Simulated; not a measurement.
According to PBEsol (plane waves, PAW), TaTe in the orthorhombic phase (Cmcm; Te on 4c, Ta on 4c) relaxes to a = 3.559 Å, b = 10.067 Å, c = 4.690 Å. Against the elements it lies at 0.039 eV/atom, with no fitted shifts.

Electronic character: metallic (no gap). Gap from PBEsol with spin–orbit coupling: none (metallic).

An equation-of-state fit gives a bulk modulus of 119 GPa. The highest mode at Γ lies at 200 cm⁻¹.

The start of the workflow was typed in or built on a structure type; neither database checked (COD, Materials Project) lists it. Whether it is the stable phase at ambient conditions was not checked. The PBEsol relaxation kept the symmetry of its start; its stability against distortions is not shown here. The run is not spin-polarised. As this level gives no gap, phonon frequencies hold no LO–TO term and depend on the k-mesh and smearing (Fermi–Dirac, 0.1 eV here). The references are the lowest solids computed at this level, not always the standard phases. Scalar-relativistic: spin–orbit coupling is off unless named, which matters more the heavier the elements.

Potentials: the earlier of the program's two PAW sets. The files were generated under PBE; for other functionals the program regenerates the frozen cores, and for LDA and PBEsol the local potential too.
